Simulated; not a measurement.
A starting guess for Mg$_{2}$Ge:

```
CELL_PARAMETERS angstrom
      0.00000     3.26770     3.26770
      3.26770     0.00000     3.26770
      3.26770     3.26770     0.00000
ATOMIC_POSITIONS crystal
  Ge 0.00000 0.00000 0.00000
  Mg 0.25000 0.25000 0.25000
  Mg 0.75000 0.75000 0.75000
```

Q: What pressure does DFT-PBEsol with PAW potentials find here?

A: -3.6 GPa.

Q: Cell and atoms are relaxed under the start's symmetry. What changes?

A: The volume shrinks by 7.8 % and the energy changes by -22 meV/atom; space group Fm-3m. Structure at the end of this first relaxation, on a coarse k-mesh:
```
CELL_PARAMETERS angstrom
      0.00000     3.18068     3.18068
      3.18068     0.00000     3.18068
      3.18068     3.18068     0.00000
ATOMIC_POSITIONS crystal
  Ge 0.00000 0.00000 0.00000
  Mg 0.25000 0.25000 0.25000
  Mg 0.75000 0.75000 0.75000
```

Symmetry was held in the PBEsol relaxation.

Potentials: the later of the program's two PAW sets.
